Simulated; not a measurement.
# ¹⁷O NMR of the central transition in Ag2PHO4

Cell: a computed structure from the Materials Project (it need not be an observed phase), atoms as given.

Space group P3_112 (No. 151); a = 6.2826, c = 9.0898 Å, γ = 120.00°.

| site | Wyckoff | site symmetry | x | y | z |
| --- | --- | --- | --- | --- | --- |
| Ag1 | 3a | ..2 | 0.1522 | 0.0761 | 0.0000 |
| Ag4 | 3a | ..2 | 0.5956 | 0.7978 | 0.0000 |
| H | 3b | ..2 | 0.6405 | 0.2810 | 0.1667 |
| P | 3a | ..2 | 0.9746 | 0.4873 | 0.0000 |
| O13 | 6c | 1 | 0.1368 | 0.4057 | 0.9163 |
| O19 | 6c | 1 | 0.8069 | 0.2720 | 0.1070 |

One atom of each set is listed.

Computed with an electronic-structure code: DFT, r2SCAN, plane waves and PAW, scalar-relativistic, 500 eV cutoff, Γ-centred 5×5×3 k-points, Fermi–Dirac smearing 0.02 eV.

¹⁷O has I = 5/2 and Q = -25.58 mb (Pyykkö 2018); at 23.5 T its Larmor frequency is ν₀ = 135.7 MHz. Only the quadrupole interaction is simulated: positions count from each site's isotropic chemical shift, and J coupling is left out, as are shift anisotropy and dipolar coupling, which fast spinning averages.

Task: Simulate the second-order pattern (fast magic-angle spinning, Gaussian broadening 0.2 kHz) of site O19 (1 H at 1.20 Å, 1 P at 1.57 Å, angle 118°; also 3 Ag at 2.68–3.14 Å).

Result: The calculation gives C_Q = -5.75 MHz and η = 0.51, so ν_Q = 0.862 MHz and the centre of gravity lies at -11.7 ppm (-1.59 kHz).

offset (kHz), height and a bar:
```
   -4.003          0 
   -3.871          2 #
   -3.738          7 ##
   -3.606          9 ###
   -3.473          9 ###
   -3.341         10 ###
   -3.208         11 ###
   -3.076         17 #####
   -2.943         27 ########
   -2.811         32 ##########
   -2.678         35 ##########
   -2.546         38 ###########
   -2.414         42 #############
   -2.281         52 ################
   -2.149         82 ########################
   -2.016        100 ##############################
   -1.884         84 #########################
   -1.751         75 #######################
   -1.619         73 ######################
   -1.486         76 #######################
   -1.354         85 ##########################
   -1.221         97 #############################
   -1.089         87 ##########################
   -0.956         70 #####################
   -0.824         61 ##################
   -0.691         55 #################
   -0.559         51 ###############
   -0.426         47 ##############
   -0.294         43 #############
   -0.162         28 #########
   -0.029          7 ##
    0.103          0
```

At O19 V_zz points along the longer of its two bonds, to P (within 11°).

The largest force is 0.4 eV/Å, so the atoms aren't at the calculated equilibrium and relaxing them would move these values. Without spin–orbit coupling (the program notes it for Ag) the gradients can shift by some per cent, and by up to a factor of two, as the program warns.

Hardware: 1 thread of Arm Neoverse V2 (aarch64; 8 cores open to the job, memory cap 2.5 GiB, no GPU), a shared host with a load of 0.8 a core. Wall time 2.5 min, CPU time 2.5 min, peak memory 1.3 GiB.
